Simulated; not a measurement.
Input:

LaGeO:
```
LaGeO
1.0
    3.61836     0.00000     0.00000
    0.00000     3.61836     0.00000
    0.00000     0.00000     8.64341
La Ge O
2 2 2
Cartesian
  0.00000   1.80918   5.78677
  1.80918   0.00000   2.85664
  0.00000   0.00000   0.00000
  1.80918   1.80918   0.00000
  1.80918   0.00000   5.25438
  0.00000   1.80918   3.38903
```

This is the PBE-relaxed structure.

Problem. All from PBE (plane waves, PAW), unless another level is named. Predict the electronic character.

Solution. metallic (no gap).

Problem. What about the density of states at the Fermi level?

Solution. 0.35 states/eV per atom (mean over ±0.08 eV).

Problem. And the formation energy from the elements (no fitted shifts)?

Solution. -1.97 eV/atom.

Space group P4/nmm. The start of the workflow was typed in or built on a structure type; neither database checked (COD, Materials Project) lists it. Whether it is the stable phase at ambient conditions was not checked. Symmetry was held in the PBE relaxation; whether a distortion lowers the energy is not shown. The references are the lowest solids computed at this level, not always the standard phases (solids in place of the gases). Scalar-relativistic: spin–orbit coupling is off unless named, which matters more the heavier the elements.

Potentials: the earlier of the program's two PAW sets.
